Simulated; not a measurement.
With DFT-PBE with PAW potentials, ZrSiS in the tetragonal phase (P4/nmm; Zr on 2c, Si on 2a, S on 2c) relaxes to a = 3.553 Å, c = 8.139 Å. Against the elements it lies at -1.23 eV/atom, with no fitted shifts.

Electronic character: metallic (no gap).

The first step of the workflow began from a Materials Project structure, measured or hypothetical; the Crystallography Open Database files this formula in space group No. 129, but the cells were not matched. Its standing as an ambient phase is unchecked. The PBE relaxation kept the symmetry of its start; its stability against distortions is not shown here. The run is not spin-polarised. The references are the lowest solids computed at this level, not always the standard phases. Scalar-relativistic: spin–orbit coupling is off unless named, which matters more the heavier the elements.

Potentials: the later of the program's two PAW sets.
